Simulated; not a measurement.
**Is this Zr3H stable against decomposition?**

The calculation used an electronic-structure code, DFT PBE, scalar-relativistic, plane waves, PAW. Settings: cutoff 420 eV, Γ-centred meshes spaced at most about 0.3 Å⁻¹, and about 0.25 Å⁻¹ or finer for metals (2π included), Gaussian smearing. No spin polarisation.

The zero of energy is the elements' standard structures at the same level (H₂ as a molecule); no fitted shifts are applied.

All energies are static (0 K, no zero-point motion). With hydrogen, zero-point motion can shift formation energies by some tens of meV/atom.

The competitors are the elements and 3 reference phases of this chemical system (from databases or known types: ZrH, ZrH2, ZrH3), relaxed at the same level; other known phases may be missing.

The candidate was reached from: Cs3O type (P6_3/mcm).

```cif
data_structure
_symmetry_space_group_name_H-M 'P6_3/mcm'
_symmetry_Int_Tables_number 193
_cell_length_a 5.5998
_cell_length_b 5.5998
_cell_length_c 5.2693
_cell_angle_alpha 90.000
_cell_angle_beta 90.000
_cell_angle_gamma 120.000
_cell_volume 143.09
loop_
_atom_site_label
_atom_site_type_symbol
_atom_site_symmetry_multiplicity
_atom_site_Wyckoff_symbol
_atom_site_fract_x
_atom_site_fract_y
_atom_site_fract_z
_atom_site_occupancy
Zr1 Zr 6 g 0.33841 0.00000 0.25000 1
H1 H 2 b 0.00000 0.00000 0.00000 1
```

**Question.** Is it stable, and against what?

**Answer.** Not stable. Its formation energy is -0.105 eV/atom. The lowest competing mixture at this composition is this:

| phase | space group | source | share of atoms | ΔE_f (eV/atom) |
| --- | --- | --- | --- | --- |
| Zr | - | element | 0.5000 | -0.0009 |
| ZrH | P4_2/mmc (No. 131) | COD | 0.5000 | -0.433 |

The lowest database cell of Zr (-0.0009) lies slightly below the reference, hence the non-zero entry.

The mixture lies at -0.217 eV/atom, and the candidate lies 112 meV/atom above it. The candidate matches no cell in the subsets of the Crystallography Open Database and the Materials Project at hand. It is metastable at best. Whether it is a true minimum wasn't tested by phonons.
